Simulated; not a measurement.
MgSe (rock salt), scan of one atom of the cell

MgSe (rock salt)

```yaml
crystal:
  lattice:
    - [0.00000, 2.75420, 2.75420]
    - [2.75420, 0.00000, 2.75420]
    - [2.75420, 2.75420, 0.00000]
  atoms:
    - { symbol: Se, position: [0.00000, 0.00000, 0.00000] }
    - { symbol: Mg, position: [0.50000, 0.50000, 0.50000] }
```

In each cell atom 1 (Se, nearest neighbour Mg at 2.754 Å; its periodic images, 3.9 Å or more away, move with it) moves by s·(1.000, 0.000, 0.000) (along Cartesian x), the rest being held.

Calculation: PBE (plane waves to 420 eV, PAW, scalar-relativistic). k mesh 8×8×8 (Γ-centred), Fermi-Dirac smearing 0.05 eV. The energy includes the smearing's −TS. Stress and pressure are positive under compression. F∥ is the force on the atom along that direction. MgSe was relaxed with its symmetry unable to fall. The zero of ΔE is the undisplaced structure.

```json
[
 {"s (Å)": "-0.280", "ΔE (meV/cell)": "100.1", "P (GPa)": "1.96", "F∥ (eV/Å)": "0.864"},
 {"s (Å)": "-0.224", "ΔE (meV/cell)": "59.3", "P (GPa)": "1.23", "F∥ (eV/Å)": "0.605"},
 {"s (Å)": "-0.168", "ΔE (meV/cell)": "31.3", "P (GPa)": "0.68", "F∥ (eV/Å)": "0.404"},
 {"s (Å)": "-0.112", "ΔE (meV/cell)": "13.2", "P (GPa)": "0.30", "F∥ (eV/Å)": "0.246"},
 {"s (Å)": "-0.056", "ΔE (meV/cell)": "3.2", "P (GPa)": "0.07", "F∥ (eV/Å)": "0.116"},
 {"s (Å)": "0.000", "ΔE (meV/cell)": "0.0", "P (GPa)": "0.00", "F∥ (eV/Å)": "0.000"},
 {"s (Å)": "0.056", "ΔE (meV/cell)": "3.2", "P (GPa)": "0.07", "F∥ (eV/Å)": "-0.116"},
 {"s (Å)": "0.112", "ΔE (meV/cell)": "13.2", "P (GPa)": "0.30", "F∥ (eV/Å)": "-0.246"},
 {"s (Å)": "0.168", "ΔE (meV/cell)": "31.3", "P (GPa)": "0.68", "F∥ (eV/Å)": "-0.404"},
 {"s (Å)": "0.224", "ΔE (meV/cell)": "59.3", "P (GPa)": "1.23", "F∥ (eV/Å)": "-0.605"},
 {"s (Å)": "0.280", "ΔE (meV/cell)": "100.1", "P (GPa)": "1.96", "F∥ (eV/Å)": "-0.864"}
]
```

Summary:

The energy at s = 0.280 Å is 100.1 meV/cell and the force along the line at s = -0.280 Å is 0.864 eV/Å. The force constant k = d²E/ds² at s = 0 (finite differences) is 2.03 eV/Å² and the zone-centre optical wavenumber from k (transverse: no LO-TO term) is 172 cm⁻¹. Symmetry of the curve: even: the same for both signs. Shape of the curve: a single well with its minimum at or next to zero displacement. Harmonic estimate at the end of the scan: ½ks² = 79.5 meV/cell against the computed 100.1 meV/cell, so the well is stiffer than harmonic there.

The 11 points together took roughly 50 core-seconds.

(For displaced atoms, the force is minus the slope of the energy, and its curvature is a force constant, which sets phonon frequencies.)
